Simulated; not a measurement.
The relaxed structure here is a generated cell of Cr: the first start was made by placing the elements on the sites of a structure type, and the end was not matched to a known phase here, so it may be hypothetical. Known forms of Cr include space group No. 229.

One stationary structure of Cr. Space group I4/mmm (No. 139). The numbers are results of PBE (plane waves to 420 eV, PAW, scalar-relativistic), not measurements.

Space group I4/mmm (No. 139); a = b = 2.361 Å, c = 4.239 Å, α = β = γ = 90.00°

| atom | site | symmetry | x | y | z |
|---|---|---|---|---|---|
| Cr | 2a | 4/mmm | 0.0000 | 0.0000 | 0.0000 |
(The calculation used a cell of 1 atom; values per cell refer to that cell.)

| Property | Value |
|---|---|
| Volume per atom | 11.82 Å³ |
| Density | 7.31 g/cm³ |
| Band gap | zero (metallic) |
| Density of states at the Fermi level | about 1.00 states/eV/atom (0.05 eV Fermi–Dirac broadening, 27×27×27 k-mesh) |
| Shortest distances | Cr–Cr 2.36 Å |
| k-mesh | 27×27×27 |

Band energies at high-symmetry points (eV from the Fermi level; labels of this space group; no spin-orbit coupling), from −5 eV up to 1.3 eV:

| point | energies |
|---|---|
| Γ | -2.19 -0.69 0.20 0.20 |
| X | -4.57 -3.45 |
| P | -4.01 -1.74 -1.74 0.67 |
| N | -4.29 -1.87 0.15 0.70 |
| M | -4.48 -3.51 0.17 |
| S | -2.84 -2.56 -1.77 0.90 |
| S0 | -2.84 -2.56 -1.77 0.90 |
| R | -3.56 -3.21 0.52 1.27 |

No spin polarisation in the result. A magnetic state may lie lower.

The run could not lose the symmetry of its start: the end is stationary, and may be a saddle point rather than a minimum.

It was reached from a disturbed copy of a Cmmm (No. 65) cell, against which it lies -0.48 eV/atom.
